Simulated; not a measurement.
A run. Input:

Input:
```yaml
crystal:
  lattice:
    - [5.4854, 0.0, 0.0]
    - [0.0, 5.4854, 0.0]
    - [0.0, 0.0, 5.4854]
  atoms:
    - { symbol: B, position: [0.25, 0.0, 0.5] }
    - { symbol: B, position: [0.5, 0.25, 0.0] }
    - { symbol: B, position: [0.5, 0.75, 0.0] }
    - { symbol: B, position: [0.75, 0.0, 0.5] }
    - { symbol: B, position: [0.0, 0.5, 0.75] }
    - { symbol: B, position: [0.0, 0.5, 0.25] }
    - { symbol: P, position: [0.25, 0.5, 0.0] }
    - { symbol: P, position: [0.0, 0.25, 0.5] }
    - { symbol: P, position: [0.0, 0.75, 0.5] }
    - { symbol: P, position: [0.75, 0.5, 0.0] }
    - { symbol: P, position: [0.5, 0.0, 0.75] }
    - { symbol: P, position: [0.5, 0.0, 0.25] }
kpoints:
  mp_grid: { grid: [5, 5, 5] }
hamiltonian:
  xc: r2scan
  pseudopotentials: { kind: paw }
scf:
  occupations: { method: gaussian, width: 0.05 }
relax:
  f_tol: 0.02
  max_steps: 150
  cell: {}
output: { eigenvalues: true }
```

Output (shortened):

```
Pseudopotential: B, paw, valence charge 3
Pseudopotential: P, paw, valence charge 5
Functional definition: r2SCAN
Crystal: 12 atoms, lattice volume = 165.054 Å³
Basis set: ecut = 500 eV, 4169 PW (Γ), exchange–correlation on 180×180×180 points (64 copies of the dense FFT grid, shifted against one another)
Bands: 36, of which v1, the nominal top of the filled ones, is band 24 counted from 1 (23 counted from 0)
Symmetry: 48 space group operations
Space group: Pm-3n (ITA 223), of the structure as read, at distance tolerance 5.5e-5 Å
k-points: 10 of 125
SCF iter   1: F=—  HF=-5495.682549 eV  |F-HF|=—  |Δ(HF+E_count)|=         —  Δρ=6.54e-3  dr2=6.08e-2  dr2_τ=8.99e-1  ethr=1.77e-3  ⟨swp⟩=9.8  Hψ=2264  notcnv=0  defer=11
preconditioner: auto → Resta (q_TF=auto, 2.221 Å⁻¹)
SCF iter   2: F=—  HF=-5495.879895 eV  |F-HF|=—  |Δ(HF+E_count)|=   1.97e-1  Δρ=4.10e-3  dr2=2.05e-2  dr2_τ=3.90e-4  ethr=1.27e-4  ⟨swp⟩=2.3  Hψ=745  notcnv=0  defer=60
SCF iter   3: F=—  HF=-5495.881951 eV  |F-HF|=—  |Δ(HF+E_count)|=   2.06e-3  Δρ=6.82e-4  dr2=1.63e-3  dr2_τ=1.68e-4  ethr=4.26e-5  ⟨swp⟩=1.0  Hψ=300  notcnv=0  defer=60
SCF iter   4: F=—  HF=-5495.882222 eV  |F-HF|=—  |Δ(HF+E_count)|=   2.72e-4  Δρ=3.53e-4  dr2=2.65e-4  dr2_τ=3.78e-6  ethr=3.39e-6  ⟨swp⟩=2.9  Hψ=544  notcnv=0  defer=60
SCF iter   5: F=—  HF=-5495.882454 eV  |F-HF|=—  |Δ(HF+E_count)|=   2.32e-4  Δρ=8.10e-5  dr2=9.32e-6  dr2_τ=1.25e-6  ethr=5.52e-7  ⟨swp⟩=2.0  Hψ=513  notcnv=0  defer=60
SCF iter   6: F=—  HF=-5495.882435 eV  |F-HF|=—  |Δ(HF+E_count)|=   1.96e-5  Δρ=1.72e-5  dr2=3.86e-7  dr2_τ=7.51e-9  ethr=1.94e-8  ⟨swp⟩=2.0  Hψ=534  notcnv=0  defer=60
SCF iter   7: F=-5495.882435 eV  HF=-5495.882435 eV  |F-HF|=9.15e-9  |Δ(HF+E_count)|=   7.38e-7  Δρ=4.64e-6  dr2=2.00e-8  dr2_τ=4.22e-9  ethr=2.08e-10  ⟨swp⟩=13.4  Hψ=2226  notcnv=0
SCF 1 converged in 7 iterations: F = -5495.882435 eV  dr2 = 2.00e-8
relax step   1: F+E_penalty+E_count = -5495.88243537 eV  Δ(F+E_penalty+E_count) = +0.000e0 eV  max|allowed force component| = 1.065e-17 eV/Å  Δτ_max = 0.0000 Å  P = +6.868 GPa  Ω = 165.054 Å³  (7 SCF iters, dr2 threshold 1.00e-7 eV, accepted)
Crystal: 12 atoms, lattice volume = 169.259 Å³
Basis set: ecut = 500 eV, 4337 PW (Γ), exchange–correlation on 180×180×180 points (64 copies of the dense FFT grid, shifted against one another)
iter 1 solved again at ethr=8.10e-5 eV; its pass at ethr=3.10e-3 eV (dr2=3.89e-2 eV) is discarded
SCF iter   1: F=—  HF=-5496.009069 eV  |F-HF|=—  |Δ(HF+E_count)|=         —  Δρ=3.91e-3  dr2=3.96e-2  dr2_τ=7.38e-3  ethr=8.10e-5  ⟨swp⟩=2.5  Hψ=1933  notcnv=0
preconditioner: auto → Resta (q_TF=auto, 2.211 Å⁻¹)
SCF iter   2: F=—  HF=-5496.015331 eV  |F-HF|=—  |Δ(HF+E_count)|=   6.26e-3  Δρ=1.74e-3  dr2=9.44e-3  dr2_τ=1.68e-4  ethr=8.10e-5  ⟨swp⟩=2.9  Hψ=669  notcnv=0
SCF iter   3: F=—  HF=-5496.013017 eV  |F-HF|=—  |Δ(HF+E_count)|=   2.31e-3  Δρ=3.94e-4  dr2=7.36e-4  dr2_τ=1.28e-5  ethr=1.97e-5  ⟨swp⟩=2.6  Hψ=601  notcnv=0
SCF iter   4: F=—  HF=-5496.013099 eV  |F-HF|=—  |Δ(HF+E_count)|=   8.18e-5  Δρ=1.43e-4  dr2=6.90e-5  dr2_τ=8.06e-7  ethr=1.53e-6  ⟨swp⟩=2.1  Hψ=601  notcnv=0
SCF iter   5: F=—  HF=-5496.013180 eV  |F-HF|=—  |Δ(HF+E_count)|=   8.17e-5  Δρ=2.93e-5  dr2=1.69e-6  dr2_τ=5.44e-8  ethr=1.44e-7  ⟨swp⟩=2.5  Hψ=615  notcnv=0
SCF iter   6: F=-5496.013185 eV  HF=-5496.013185 eV  |F-HF|=1.27e-7  |Δ(HF+E_count)|=   4.94e-6  Δρ=5.19e-6  dr2=5.67e-8  dr2_τ=3.06e-9  ethr=2.50e-9  ⟨swp⟩=10.5  Hψ=2007  notcnv=0
SCF 2 converged in 6 iterations: F = -5496.013185 eV  dr2 = 5.67e-8
relax step   2: F+E_penalty+E_count = -5496.01318541 eV  Δ(F+E_penalty+E_count) = -1.308e-1 eV  max|allowed force component| = 2.757e-17 eV/Å  Δτ_max = 0.0000 Å  P = +3.199 GPa  Ω = 169.259 Å³  energy of the carried Pulay correction = -4.695e-4 eV  (6 SCF …
Crystal: 12 atoms, lattice volume = 173.106 Å³
Basis set: ecut = 500 eV, 4385 PW (Γ), exchange–correlation on 180×180×180 points (64 copies of the dense FFT grid, shifted against one another)
iter 1 solved again at ethr=6.21e-5 eV; its pass at ethr=3.10e-3 eV (dr2=2.98e-2 eV) is discarded
SCF iter   1: F=—  HF=-5496.049265 eV  |F-HF|=—  |Δ(HF+E_count)|=         —  Δρ=3.37e-3  dr2=3.04e-2  dr2_τ=5.61e-3  ethr=6.21e-5  ⟨swp⟩=2.4  Hψ=1945  notcnv=0
preconditioner: auto → Resta (q_TF=auto, 2.203 Å⁻¹)
SCF iter   2: F=—  HF=-5496.054499 eV  |F-HF|=—  |Δ(HF+E_count)|=   5.23e-3  Δρ=1.50e-3  dr2=7.18e-3  dr2_τ=1.30e-4  ethr=6.21e-5  ⟨swp⟩=3.2  Hψ=699  notcnv=0
SCF iter   3: F=—  HF=-5496.052750 eV  |F-HF|=—  |Δ(HF+E_count)|=   1.75e-3  Δρ=3.46e-4  dr2=5.85e-4  dr2_τ=1.03e-5  ethr=1.50e-5  ⟨swp⟩=2.5  Hψ=597  notcnv=0
SCF iter   4: F=—  HF=-5496.052813 eV  |F-HF|=—  |Δ(HF+E_count)|=   6.34e-5  Δρ=1.26e-4  dr2=5.53e-5  dr2_τ=6.23e-7  ethr=1.22e-6  ⟨swp⟩=2.0  Hψ=600  notcnv=0
SCF iter   5: F=—  HF=-5496.052880 eV  |F-HF|=—  |Δ(HF+E_count)|=   6.65e-5  Δρ=2.65e-5  dr2=1.43e-6  dr2_τ=4.87e-8  ethr=1.15e-7  ⟨swp⟩=2.3  Hψ=582  notcnv=0
SCF iter   6: F=-5496.052884 eV  HF=-5496.052884 eV  |F-HF|=1.06e-7  |Δ(HF+E_count)|=   4.01e-6  Δρ=5.17e-6  dr2=5.98e-8  dr2_τ=2.96e-9  ethr=2.50e-9  ⟨swp⟩=10.1  Hψ=2054  notcnv=0
SCF 3 converged in 6 iterations: F = -5496.052884 eV  dr2 = 5.98e-8
relax step   3: F+E_penalty+E_count = -5496.05288385 eV  Δ(F+E_penalty+E_count) = -3.970e-2 eV  max|allowed force component| = 2.579e-17 eV/Å  Δτ_max = 0.0000 Å  P = +0.194 GPa  Ω = 173.106 Å³  energy of the carried Pulay correction = -8.886e-4 eV  (6 SCF …
Crystal: 12 atoms, lattice volume = 173.369 Å³
iter 1 solved again at ethr=2.78e-7 eV; its pass at ethr=3.10e-3 eV (dr2=1.33e-4 eV) is discarded
SCF iter   1: F=—  HF=-5496.053022 eV  |F-HF|=—  |Δ(HF+E_count)|=         —  Δρ=2.18e-4  dr2=1.28e-4  dr2_τ=2.45e-5  ethr=2.78e-7  ⟨swp⟩=2.4  Hψ=1581  notcnv=0
preconditioner: auto → Resta (q_TF=auto, 2.203 Å⁻¹)
SCF iter   2: F=—  HF=-5496.053053 eV  |F-HF|=—  |Δ(HF+E_count)|=   3.10e-5  Δρ=9.88e-5  dr2=3.13e-5  dr2_τ=4.85e-7  ethr=2.66e-7  ⟨swp⟩=2.6  Hψ=599  notcnv=0
SCF iter   3: F=—  HF=-5496.053015 eV  |F-HF|=—  |Δ(HF+E_count)|=   3.81e-5  Δρ=2.13e-5  dr2=2.29e-6  dr2_τ=2.94e-8  ethr=6.52e-8  ⟨swp⟩=2.9  Hψ=609  notcnv=0
SCF iter   4: F=—  HF=-5496.053015 eV  |F-HF|=—  |Δ(HF+E_count)|=   4.67e-7  Δρ=7.39e-6  dr2=2.09e-7  dr2_τ=2.14e-9  ethr=4.77e-9  ⟨swp⟩=2.1  Hψ=591  notcnv=0
SCF iter   5: F=-5496.053016 eV  HF=-5496.053016 eV  |F-HF|=1.27e-8  |Δ(HF+E_count)|=   2.60e-7  Δρ=1.48e-6  dr2=4.18e-9  dr2_τ=1.14e-10  ethr=1.97e-10  ⟨swp⟩=8.3  Hψ=1807  notcnv=0
SCF 4 converged in 5 iterations: F = -5496.053016 eV  dr2 = 4.18e-9
relax step   4: F+E_penalty+E_count = -5496.05301573 eV  Δ(F+E_penalty+E_count) = -1.319e-4 eV  max|allowed force component| = 2.501e-17 eV/Å  Δτ_max = 0.0000 Å  P = +0.001 GPa  Ω = 173.369 Å³  energy of the carried Pulay correction = -9.169e-4 eV  (5 SCF …
Crystal: 12 atoms, lattice volume = 173.369 Å³
iter 1 solved again at ethr=2.10e-7 eV; its pass at ethr=3.10e-3 eV (dr2=1.01e-4 eV) is discarded
SCF iter   1: F=—  HF=-5496.054046 eV  |F-HF|=—  |Δ(HF+E_count)|=         —  Δρ=3.07e-5  dr2=1.38e-7  dr2_τ=9.24e-7  ethr=2.10e-7  ⟨swp⟩=4.2  Hψ=3393  notcnv=0
preconditioner: auto → Resta (q_TF=auto, 2.203 Å⁻¹)
SCF iter   2: F=—  HF=-5496.054021 eV  |F-HF|=—  |Δ(HF+E_count)|=   2.50e-5  Δρ=1.65e-5  dr2=4.51e-8  dr2_τ=6.17e-8  ethr=2.87e-10  ⟨swp⟩=3.1  Hψ=696  notcnv=0
SCF iter   3: F=—  HF=-5496.054022 eV  |F-HF|=—  |Δ(HF+E_count)|=   7.24e-7  Δρ=1.20e-6  dr2=5.71e-10  dr2_τ=2.67e-10  ethr=9.40e-11  ⟨swp⟩=2.0  Hψ=600  notcnv=0
SCF iter   4: F=-5496.054022 eV  HF=-5496.054022 eV  |F-HF|=2.24e-10  |Δ(HF+E_count)|=   4.40e-9  Δρ=3.15e-7  dr2=9.72e-11  dr2_τ=8.07e-12  ethr=1.00e-12  ⟨swp⟩=10.8  Hψ=1834  notcnv=0
SCF 5 converged in 4 iterations: F = -5496.054022 eV  dr2 = 9.72e-11
relax step   5: F+E_penalty+E_count = -5496.05402219 eV  Δ(F+E_penalty+E_count) = -1.006e-3 eV  max|allowed force component| = 2.385e-17 eV/Å  Δτ_max = 0.0000 Å  P = +0.004 GPa  Ω = 173.369 Å³  stress off target by 3.74e-3 GPa  SCF on the basis re-selected at …
basis re-selected at this cell: Δ(F+E_penalty+E_count) = -1.006e-3 eV, ΔP = +0.003 GPa vs the last step
the relaxation is at rest under the 48 symmetry operations that the run kept from its start: a minimum is not shown …
SCF converged after 4 iterations
Stability not checked: this state was not tested for a lower state beside it, because too few of the mixer's solves of this state at the end of the SCF gave a …
Free energy (F): -5496.054022 eV
Harris-Foulkes:  -5496.054022 eV  (|F-HF|=2.24e-10)
Internal energy: -5496.054022 eV  (E = F + TS)
E sigma→0 (E₀):  -5496.054022 eV
Fermi energy:    7.034236 eV
--- Per-component energies (eV) ---
  E_band       = 0.154719
  E_kinetic    = 723.732996
  E_local      = -841.342902  (includes V_loc(G=0)·N_el)
  E_nonlocal   = 265.740252
  E_hartree    = 264.923963
  E_xc         = -542.617690
  E_vxc        = -644.546115  (∫ρ·V_xc dr)
  E_paw        = -3934.868598  (= ΣΔE_a)
  E_vpaw       = -63.649747  (= ΣTr[D̂ρ^β])
  E_aug_tail   = -0.000007  (compensation charges beyond the density's cutoff)
  E_vtau       = 30.372202  (kinetic-family band-sum trace: ∫τ·v_τ [+ j·A + Jᵃ·Aᵃ] dr)
  E_ewald      = -1430.966331
  E_core_change = -0.655705  (= ΣΔE_core)
  E_smearing   =  0.000000  (= −TS)
  E_closure    = 0.000000  (closes the sum)
  Σ components = -5496.054022   (vs F -5496.054022, Δ=0.00e0)
  [band-id]    e_kinetic+e_local+e_nonlocal+2·e_hartree+e_vxc+e_vpaw+e_augmentation_tail+e_vtau = 0.154605   (vs E_band 0.154719, Δ=-1.14e-4)
--- Forces (eV/Å), atoms counted from 1 ---
  atom   1  B      0.00000000     0.00000000     0.00000000
  atom   2  B      0.00000000     0.00000000     0.00000000
  atom   3  B      0.00000000     0.00000000     0.00000000
  atom   4  B      0.00000000     0.00000000     0.00000000
  atom   5  B      0.00000000     0.00000000     0.00000000
  atom   6  B      0.00000000     0.00000000     0.00000000
  atom   7  P      0.00000000     0.00000000     0.00000000
  atom   8  P      0.00000000     0.00000000     0.00000000
  atom   9  P      0.00000000     0.00000000     0.00000000
  atom  10  P      0.00000000     0.00000000     0.00000000
  atom  11  P      0.00000000     0.00000000     0.00000000
  atom  12  P      0.00000000     0.00000000     0.00000000
  max |Σ_I F_I| component: 1.91e-17 eV/Å
--- Stress (GPa, compression-positive) ---
        0.003741       0.000000       0.000000
        0.000000       0.003741       0.000000
        0.000000       0.000000       0.003741
  P = ⅓ Tr σ = 0.0037 GPa (0.037 kbar)
--- Band table (eV; the first three rows and the last of 10) ---
  k-point 0: bands = ["-9.1024", "-6.9638", "-6.9638", "-3.9576", "-3.9576", "-3.9576", "-2.7548", "-2.7548", "-1.5128", "-1.4548", "-1.4548", "-1.4548", "2.3952", "2.3952", "2.3952", "3.5313", "3.5313", "3.5313", "3.9278", "3.9278", "3.9278", "6.7102", …
  k-point 1: bands = ["-8.9597", "-7.2784", "-6.8019", "-4.5817", "-3.9028", "-3.9028", "-2.8271", "-2.7677", "-1.5594", "-1.5594", "-1.0212", "-0.3722", "2.2323", "2.2323", "2.5109", "3.0749", "3.5332", "3.5332", "3.7372", "4.1242", "4.1242", "5.7147", …
  k-point 2: bands = ["-8.5481", "-7.9308", "-6.3219", "-5.5489", "-3.8033", "-3.8033", "-2.8407", "-2.8030", "-1.7432", "-1.7432", "0.3356", "1.5085", "1.8715", "2.3145", "2.3145", "2.8364", "2.8456", "2.8456", "3.2970", "3.6646", "5.1246", "5.1246", …
  k-point 9: bands = ["-7.5028", "-7.0454", "-7.0454", "-6.2424", "-6.2424", "-5.9550", "-0.0750", "-0.0628", "0.1257", "0.1542", "0.1542", "0.9878", "0.9878", "1.7873", "2.3560", "2.6812", "2.6812", "3.1781", "3.1781", "3.2877", "3.9915", "3.9915", "4.0524", …
--- Relaxed structure (4 steps of the walk, 4 accepted, 1 SCFs on fresh bases) ---
  F+E_penalty+E_count = -5496.05402219 eV   max|allowed force component| = 2.385e-17 eV/Å   (the final SCF, on the basis selected at the relaxed cell)
  cell:  # Å, volume = 173.3689 Å³
    - [5.57601200849758, 0.0, 0.0]
    - [0.0, 5.57601200849758, 0.0]
    - [0.0, 0.0, 5.57601200849758]
  atoms:
    - { symbol: B, position: [0.25, 0.0, 0.5] }
    - { symbol: B, position: [0.5, 0.25, 0.0] }
    - { symbol: B, position: [0.5, 0.7500000000000001, 0.0] }
    - { symbol: B, position: [0.7500000000000001, 0.0, 0.5] }
    - { symbol: B, position: [0.0, 0.5, 0.7500000000000001] }
    - { symbol: B, position: [0.0, 0.5, 0.25] }
    - { symbol: P, position: [0.25, 0.5, 0.0] }
    - { symbol: P, position: [0.0, 0.25, 0.5] }
    - { symbol: P, position: [0.0, 0.7500000000000001, 0.5] }
    - { symbol: P, position: [0.7500000000000001, 0.5, 0.0] }
    - { symbol: P, position: [0.5, 0.0, 0.7500000000000001] }
    - { symbol: P, position: [0.5, 0.0, 0.25] }
```

Cost: roughly 70 core-seconds on shared cores.

The start of the workflow was typed in or built on a structure type; neither database checked (COD, Materials Project) lists it. It is not the phase usual at ambient conditions (space group No. 216). The cell was relaxed with r²SCAN under the symmetry of its start; its stability against distortions is not shown here.

Potentials: the later of the program's two PAW sets.

The program is a plane-wave DFT code.
